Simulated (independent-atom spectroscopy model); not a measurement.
## X-ray fluorescence of SrZnAsF

Material: SrZnAsF, density 5.18 g/cm³ (from a DFT-relaxed cell). Simulated primary fluorescence of a thick homogeneous sample (Sherman equation, xraylib cascade cross sections); no secondary enhancement or detector response. Only a fixed set of main lines is modelled (Kα, Kβ; from Sc Lℓ, Lη, Lα, Lβ1-4,6,15, Lγ1-3; from Gd Mα and Mβ, which are rough), and Siegbahn partners within 80 eV are merged at their weighted mean. Lines under 1 keV or 0.3 % are left out.

Input settings:

```yaml
task: "xrf"
elements: ["Sr", "Zn", "As", "F"]
counts: [1, 1, 1, 1]
density: 5.18   # g/cm^3
photon_energy: 30.0   # keV
incidence_angle: 45   # deg
take_off_angle: 45   # deg
```

Conditions: 30 keV photons, incidence 45°, take-off 45° from the surface.

```
energy (keV)  assignment  relative intensity  depth (μm)
       8.631    Zn Kα1,2                31.7          17
       9.572    Zn Kβ1,3                 5.4          21
      10.532    As Kα1,2                42.6          14
      11.724    As Kβ1,3                 7.9          17
      14.142    Sr Kα1,2               100.0          16
      15.832    Sr Kβ1,3                20.1          21
      16.085      Sr Kβ2                 2.7          21
```

The depth is the 1/e sampling depth of each line in this geometry.

Question: How do the shares of the listed intensity compare with the atomic fractions?

Answer: Sr: 58.3 % of the intensity, 25.0 % of the atoms; As: 24.0 % of the intensity, 25.0 % of the atoms; Zn: 17.7 % of the intensity, 25.0 % of the atoms. Excitation, fluorescence yield and absorption in the matrix differ from line to line. No peak is listed for F (not excited, outside the range or under the cut).
